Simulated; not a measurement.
## Ti$_{2}$COS as a free-standing sheet: computed properties

Ti₂COS:
```yaml
crystal:
  lattice:
    - [3.09969, 0.00000, 0.00000]
    - [-1.54984, 2.68441, 0.00000]
    - [0.00000, 0.00000, 36.00000]
  atoms:
    - { symbol: O, position: [0.00000, 0.00000, 0.43145] }
    - { symbol: Ti, position: [0.33333, 0.66667, 0.45509] }
    - { symbol: C, position: [0.66667, 0.33333, 0.49178] }
    - { symbol: Ti, position: [0.00000, 0.00000, 0.52491] }
    - { symbol: S, position: [0.33333, 0.66667, 0.56855] }
```
Free-standing layer in the xy plane with vacuum along z and no interaction between images.

Method: r²SCAN+D4 in a plane-wave PAW code. Lattice and atoms are relaxed at this level; other levels are named.

### Structure

```
Property                                     Value
-------------------------------------  -----------
In-plane lattice                       a = 3.100 Å
Distance between the outermost nuclei       4.94 Å
```

### Electronic structure

```
Property                                                                                     Result
-----------------------------------------  --------------------------------------------------------
Electronic character                                                                       metallic
Work function                              6.03 from the upper, 5.35 eV from the lower vacuum level
Step of the vacuum level across the layer                                                   0.68 eV
```

### Charges

```
Item                                                   Result
-------------  ----------------------------------------------
Bader charges  O -1.20, Ti +1.78 to +2.06, C -1.83, S -0.82 e
```

Space group P3m1 (Janus MXene-type). The layer was typed in or built on a layer type; whether it exists free-standing was not checked. The cell was relaxed with r²SCAN+D4 under the symmetry of its start; whether a distortion lowers the energy is not shown. No spin polarisation was allowed. Ti is formally Ti⁴⁺ (d⁰) here, so the metallic character comes from overlapping bands, not from an open shell; a semilocal functional can overstate such an overlap.

Potentials: the later of the program's two PAW sets.
